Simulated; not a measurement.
TiFe, in the lowest among the structures calculated here: Pm-3m (No. 221), cP2, CsCl type; a = 2.954 Å, b = 2.954 Å, c = 2.954 Å, α = 90.00°, β = 90.00°, γ = 90.00°; Fe 1b (0.500, 0.500, 0.500); Ti 1a (0.000, 0.000, 0.000). These are PBE (plane waves to 420 eV, PAW, scalar-relativistic) values and carry that method's errors. Element references, the lowest calculated here: Fe (Im-3m, ferromagnetic), Ti (P6₃/mmc).

Total energies (eV/atom, σ → 0; comparable only within this code, potentials and settings):

```tsv
phase	E (eV/atom)
TiFe (Pm-3m)	-3490.504
Fe (Im-3m)	-4480.486
Ti (P6₃/mmc)	-2499.667
```

Q: What is the formation energy of this Pm-3m form of TiFe from the elements?

A: E_f = -3490.504 − [1 × (-2499.667) + 1 × (-4480.486)] / 2 = -0.43 eV/atom (-0.9 eV per formula unit).

Static energies, no anion corrections, no zero-point energy. Values are rounded to 0.01 eV/atom. The compounds carry no spin polarisation. A magnetic state may lie lower.
